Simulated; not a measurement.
ZnSiP₂ (chalcopyrite, I-42d) under volume change, DFT-LDA with PAW potentials, shape and atoms relaxed at each volume.

```tsv
V (Å³/atom)	E − E(relaxed) (meV/atom)	P (GPa)	gap on the k-mesh (eV)
16.623	53.6	11.37	0.88
17.171	22.5	6.95	0.97
17.719	5.3	3.19	1.04
18.267	0.0	0.00	1.11
18.815	4.8	-2.71	1.18
19.363	18.1	-5.01	1.24
19.911	38.7	-6.96	1.29
```

Problem. What does a third-order Birch–Murnaghan fit give for V₀, B₀ and B′?

Solution. V₀ = 18.27 Å³/atom, B₀ = 97.8 GPa, B′ = 4.4.

Problem. How does the gap respond to pressure near equilibrium?

Solution. dE_g/d ln V ≈ 2.3 eV, so dE_g/dP = −(dE_g/d ln V)/B₀ ≈ -23 meV/GPa (for the gap sampled on this mesh).

The cell was relaxed with LDA under the symmetry of its start.

Potentials: the later of the program's two PAW sets.
